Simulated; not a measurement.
PbS (rock salt)

```
CELL_PARAMETERS angstrom
      0.00000     3.00459     3.00459
      3.00459     0.00000     3.00459
      3.00459     3.00459     0.00000
ATOMIC_POSITIONS crystal
  Pb 0.00000 0.00000 0.00000
  S  0.50000 0.50000 0.50000
```

The volume is varied about the relaxed value V₀ at fixed cell shape. Symmetry pins the atoms to their sites.

These are PBE (plane waves to 420 eV, PAW, scalar-relativistic) values and carry that method's errors. k mesh 10×10×10 (Γ-centred), Fermi-Dirac smearing 0.05 eV. The energy includes the smearing's −TS. Compression counts positive. PbS was relaxed with its symmetry unable to fall. Spin-orbit coupling is left out, though Pb is heavy. The PAW data are the program's earlier set. The relaxation of PbS began in Pnma and ended in this group. The zero of ΔE is the relaxed starting cell.

```json
[
 {"V (Å³/atom)": "24.412", "ΔE (meV/atom)": "53.7"},
 {"V (Å³/atom)": "24.954", "ΔE (meV/atom)": "33.1"},
 {"V (Å³/atom)": "25.497", "ΔE (meV/atom)": "17.9"},
 {"V (Å³/atom)": "26.039", "ΔE (meV/atom)": "7.7"},
 {"V (Å³/atom)": "26.582", "ΔE (meV/atom)": "1.8"},
 {"V (Å³/atom)": "27.124", "ΔE (meV/atom)": "0.0"},
 {"V (Å³/atom)": "27.667", "ΔE (meV/atom)": "1.7"},
 {"V (Å³/atom)": "28.209", "ΔE (meV/atom)": "6.7"},
 {"V (Å³/atom)": "28.751", "ΔE (meV/atom)": "14.5"},
 {"V (Å³/atom)": "29.294", "ΔE (meV/atom)": "25.0"},
 {"V (Å³/atom)": "29.836", "ΔE (meV/atom)": "withheld"}
]
```

Fit a third-order Birch-Murnaghan form (E₀, V₀, B₀, B₀′ free) to the given rows and predict ΔE at V = 29.836.

Least squares on the 10 given rows: ΔE = E₀ + (9V₀B₀/16)·y²·[2 + (B₀′ − 4)y], y = (V₀/V)^(2/3) − 1, with V₀ = 27.124 Å³/atom, B₀ = 52.82 GPa (160.2 GPa = 1 eV/Å³; the term in eV is multiplied by 1000), B₀′ = 4.24, E₀ = -0.01 meV/atom; root-mean-square residual 0.02 meV/atom. At 29.836 the fit gives 37.8 meV/atom; the calculation gives 37.7 meV/atom, so the extrapolation is off by 0.1 (+0.3 %). For the pressure the fit gives -4.11 GPa against the computed -4.09 GPa.

(Under strain, the slope of the energy per volume gives the stress and its curvature an elastic modulus.)
